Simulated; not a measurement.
The relaxed structure here is a generated cell of Sn2Pt: the first start was made by placing the elements on the sites of a structure type, and the end was not matched to a known phase here, so it may be hypothetical.

A relaxed structure of Sn2Pt. Space group Fd-3m (No. 227), cubic Laves (MgCu2 type). Computed with PBEsol (plane waves to 420 eV, PAW, scalar-relativistic).

Space group Fd-3m, origin choice 1 (No. 227); a = 8.203 Å, b = 8.203 Å, c = 8.203 Å, α = 90.00°, β = 90.00°, γ = 90.00°

```tsv
atom	site	symmetry	x	y	z
Sn	16c	.-3m	0.1250	0.1250	0.1250
Pt	8b	-43m	0.5000	0.5000	0.5000
```
(The calculation used a cell of 6 atoms; values per cell refer to that cell.)

```yaml
volume_per_atom: 23.00 Å³
density: 10.41 g/cm³
band_gap: no gap (metallic)
Density of states at the Fermi level: about 0.52 states/eV/atom (0.05 eV Fermi–Dirac broadening, 10×10×10 k-mesh)
shortest_distances: Sn–Sn 2.90 Å; Pt–Sn 3.40 Å; Pt–Pt 3.55 Å
k-mesh: 10×10×10
```

Band energies at high-symmetry points (eV from the Fermi level; labels of this space group; no spin-orbit coupling), from −5 eV up to 4.7 eV:

```csv
point,energies
Γ,-3.98 -3.98 -3.98 -3.45 -3.45 -2.01 -1.58 -1.58 -1.58 -1.36 -1.36 -0.30 -0.30 -0.30 1.28 1.39 1.39 2.47 2.47 2.47
X,-4.85 -4.85 -2.24 -2.24 -2.23 -2.23 -1.88 -1.88 -1.64 -1.64 -1.21 -1.21 0.98 0.98 1.42 1.42 1.65 1.65 2.65 2.65 4.22 4.22
U,-4.56 -3.40 -2.62 -2.55 -2.32 -2.18 -1.90 -1.79 -1.70 -1.47 -1.09 -1.06 -0.85 0.25 0.27 0.94 2.14 3.41 3.79 3.88 3.91 4.06
K,-4.56 -3.40 -2.62 -2.55 -2.32 -2.18 -1.90 -1.79 -1.70 -1.47 -1.09 -1.06 -0.85 0.25 0.27 0.94 2.14 3.41 3.79 3.88 3.91 4.06
L,-3.28 -3.28 -2.52 -2.36 -2.36 -1.56 -1.56 -1.42 -1.30 -1.30 -1.08 -1.08 -0.14 0.04 1.22 1.84 1.84 1.98 1.98 4.47
W,-3.45 -3.45 -2.88 -2.88 -2.24 -2.24 -1.88 -1.88 -1.65 -1.65 -0.95 -0.95 -0.89 -0.89 1.51 1.51 2.15 2.15 3.48 3.48
```

No spin polarisation in the result.

The run could not lose the symmetry of its start: the end is stationary, and may be a saddle point rather than a minimum.

All atoms sit on sites fixed by symmetry, so only the cell could relax.
